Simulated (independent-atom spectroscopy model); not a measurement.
# Ba₃Nb₂ZnO₉: neutron scattering length density

Material: Ba₃Nb₂ZnO₉, density 6.226 g/cm³ (from a DFT-relaxed cell). Calculated from tabulated bound coherent scattering lengths (real part) and cross sections, with absorption scaled as 1/v; nuclear scattering only.

Input settings:

```yaml
task: "neutron"
elements: ["Ba", "Nb", "Zn", "O"]
counts: [3, 2, 1, 9]
density: 6.226   # g/cm^3
wavelength: 1.798   # A
hydrogen: "none present"
```

Wavelength 1.798 Å.

```
Scattering length density                                : 4.05 × 10⁻⁶ Å⁻²
Critical q                                               : 0.0143 Å⁻¹
Absorption coefficient                                   : 0.0312 cm⁻¹
Incoherent coefficient                                   : 0.00247 cm⁻¹
N × coherent cross section (no crystal structure)        : 0.299 cm⁻¹
1/e length, absorption and incoherent                    : 297 mm
X-ray scattering length density at Cu Kα (rₑNΣf₁, Henke) : 45.5 × 10⁻⁶ Å⁻²
```
